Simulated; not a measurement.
Problem. Each is relaxed and computed with DFT-PBEsol with PAW potentials. Which is the only metal?
(A) CuH, P6_3mc (Cu on 2b, H on 2b)
(B) LaH3, Fm-3m (La on 4a, H on 4b, H on 8c)
(C) K2NaAlH6, Fm-3m (K on 8c, Na on 4b, Al on 4a, H on 24e)
(D) NaH, rock salt

Solution. B, LaH3, Fm-3m (La on 4a, H on 4b, H on 8c). LaH3: metal in PBEsol (a known failure of semilocal functionals, which close its gap: real LaH3 is a semiconductor); K2NaAlH6: gap 2.26 eV (indirect); CuH: gap 0.56 eV (indirect); NaH: gap 3.61 eV (indirect). Standing as an ambient phase not checked: LaH3, Fm-3m (La on 4a, H on 4b, H on 8c); K2NaAlH6, Fm-3m (K on 8c, Na on 4b, Al on 4a, H on 24e); CuH, P6_3mc (Cu on 2b, H on 2b). All cells were relaxed under the symmetry of their starts (and spin orders); stability against distortions was not tested throughout. Rows with no word on spin ran without spin polarisation. Scalar-relativistic: spin–orbit coupling is off unless named, which matters more the heavier the elements.

Potentials: the later of the program's two PAW sets.
